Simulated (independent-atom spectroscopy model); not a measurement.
La₂O₃: photoelectron survey

Material: La₂O₃, density 6.61 g/cm³ (from a cell in the Crystallography Open Database). Simulated without chemical shifts from Dirac-Slater cross sections, dipole angular factors and TPP-2M paths; analyser transmission is flat. The TPP-2M gap parameter is set to 0, which shortens the paths if the solid is an insulator. Listed are full shells bound by more than 14 eV, with kinetic energy above 150 eV and area above 1 % of the strongest (a doublet is listed only if both partners pass the cuts on binding and kinetic energy, and then whole if its stronger partner passes 1 %); Auger lines and the 2s levels of N, O and F are left out, and shallow levels are bands in real solids.

Conditions: photon energy 1486.7 eV, 54.7° between source and analyser.

| binding energy (eV) | assignment | relative intensity |
| --- | --- | --- |
| 16.8 | La 5p3/2 | 3.1 |
| 19.3 | La 5p1/2 | 1.5 |
| 34.3 | La 5s | 1.6 |
| 102.5 | La 4d5/2 | 24.4 |
| 105.3 | La 4d3/2 | 16.9 |
| 196.0 | La 4p3/2 | 17.5 |
| 205.8 | La 4p1/2 | 8.4 |
| 274.7 | La 4s | 6.9 |
| 532.0 | O 1s | 21.1 |
| 836.0 | La 3d5/2 | 100.0 |
| 853.0 | La 3d3/2 | 67.9 |
| 1128.0 | La 3p3/2 | 30.0 |
| 1209.0 | La 3p1/2 | 11.7 |

Question: How do the shares of the listed intensity compare with the atomic fractions?

Answer: La: 93.2 % of the intensity, 40.0 % of the atoms; O: 6.8 % of the intensity, 60.0 % of the atoms. Subshell cross sections and mean free paths differ from peak to peak.
